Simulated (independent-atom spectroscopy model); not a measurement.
**X-ray reflectivity of Sn / SrTiO₃**

Model calculation of the specular X-ray reflectivity by Parratt recursion with Névot-Croce roughness and Henke factors; no beam divergence or background; θ is the grazing angle of incidence, not 2θ. Photon energy 10000 eV; layers from the top.

```
 layer  density (g/cm³)  thickness (nm)  roughness of its top (nm)
    Sn             6.71            5.34                       0.67
SrTiO₃             5.12       substrate                       0.15
```

(θ (°), log₁₀ R): (0.100, -0.03), (0.150, -0.04), (0.200, -0.07), (0.250, -0.20), (0.300, -0.86), (0.350, -1.20), (0.400, -1.49), (0.450, -1.76), (0.500, -2.04), (0.550, -2.33), (0.600, -2.63), (0.650, -2.94), (0.700, -3.23), (0.750, -3.45), (0.800, -3.56), (0.850, -3.60), (0.900, -3.62), (0.950, -3.67), (1.000, -3.74), (1.050, -3.85), (1.100, -4.00), (1.150, -4.19), (1.200, -4.44), (1.250, -4.75), (1.300, -5.15), (1.350, -5.69), (1.400, -6.01), (1.450, -5.72), (1.500, -5.47), (1.550, -5.34), (1.600, -5.30), (1.650, -5.31), (1.700, -5.38), (1.750, -5.50), (1.800, -5.67), (1.850, -5.88), (1.900, -6.13), (1.950, -6.40), (2.000, -6.61), (2.050, -6.64)

The reflectivity stays below one half from 0.3° on. Away from its ends the grid shows 1 minimum deeper than 0.02 in log₁₀ R, and log₁₀ R is -6.6 at 2.05°.
